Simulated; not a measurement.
Problem. IrW in space group Pmma (No. 51; Ir on 2f, W on 2e) is relaxed with plane-wave PAW PBE. What lattice parameters of the conventional cell result?

Solution. a = 4.480 Å, b = 2.785 Å, c = 4.857 Å.

Problem. Give the free coordinates with the occupied sites.

Solution. In one choice of origin and axes:

| atom | site | symmetry | x | y | z |
|---|---|---|---|---|---|
| Ir | 2f | mm2 | 0.2500 | 0.5000 | 0.3233 |
| W | 2e | mm2 | 0.7500 | 0.0000 | 0.1725 |

The first step of the workflow began from a Materials Project structure, measured or hypothetical; the Crystallography Open Database files this formula in space group No. 51, but the cells were not matched. Its standing as an ambient phase is unchecked. The cell was relaxed with PBE under the symmetry of its start; whether a distortion lowers the energy is not shown. The run is not spin-polarised. Axis ratios of metals converge slowly with the k-mesh, so a and c are less sure than the volume. Scalar-relativistic: spin–orbit coupling is off unless named, which matters more the heavier the elements.

Potentials: the later of the program's two PAW sets.
